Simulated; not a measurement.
Theory: DFT PBE, scalar-relativistic, plane waves, PAW.

Plane waves to 420 eV, a k mesh through Γ of 12×12×16 on the computed 3-atom cell and Gaussian smearing (0.10 eV); no spin polarisation.

Structure with the computed forces (eV/Å) in the last three columns:

```xyz
3
Lattice="-1.5226 1.5512 3.9539 1.5512 -1.5226 3.9539 1.5319 1.5319 -3.9426" Properties=species:S:1:pos:R:3:forces:R:3 pbc="T T T" pressure_GPa=30.32
Al    0.1604    0.1604    5.2805   -2.6070   -2.6070    0.7740
Si   -0.0300   -0.0300    2.6988    0.3560    0.3560   -0.0770
Re   -0.0733   -0.0733    7.8363    2.2510    2.2510   -0.6980
```

Stress tensor (GPa, compression positive):

```
30.91  6.31 -4.60
 6.31 30.91 -4.60
-4.60 -4.60 29.12
```

Spin–orbit coupling is left out, which can shift energies with elements as heavy as these.

Timing: the PBE single point behind this (3 atoms in its input) took 1.9 min on one thread (processor not recorded). The program was a development build.
